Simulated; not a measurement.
# From formation energies to a reaction energy: Ba4H

These are results of DFT PBE, scalar-relativistic, plane waves, PAW, not measurements. All cells share a 420 eV cutoff and Γ-centred k meshes spaced at most about 0.3 Å⁻¹ (about 0.25 or finer for metals, 2π included). No spin polarisation.

Energies over the elements count from the elements' standard structures at the same level (H₂ as a molecule), with no fitted energy shifts.

All energies are static (0 K, no zero-point motion). With hydrogen, zero-point motion can shift formation energies by some tens of meV/atom.

A trial structure of Ba4H (reached from: random cell; relaxed: space group Im-3m (No. 229), a = 7.601 Å) has a formation energy of 0.213 eV/atom. At its composition the lowest mixture among the elements and 1 reference phase computed alike (others may be missing) consists of these:

```
      phase             source  ΔE_f (eV/atom)
 Ba (solid)            element          -0.001
BaH2 (Pnma)  Materials Project          -0.511
```

The lowest database cell of Ba (-0.001) lies slightly below the reference, hence the non-zero entry.

**Question.** Write the balanced decomposition and find its energy per atom, per formula unit and per mole of formula units.

**Answer.** Balancing Ba and H gives 2 Ba4H → 7 Ba + BaH2. The left side holds 10 atoms, and the products take 7/10 (Ba) and 3/10 (BaH2) of them. The mixture therefore lies at 7/10 × (-0.001) + 3/10 × (-0.511) = -0.154 eV/atom. The reaction energy is -0.154 − (0.213) = -0.367 eV/atom. Times 5 atoms that is -1.835 eV per Ba4H, and times 96.485 it is -177 kJ per mole of Ba4H. Decomposition is downhill, so the trial structure is unstable against this mixture.
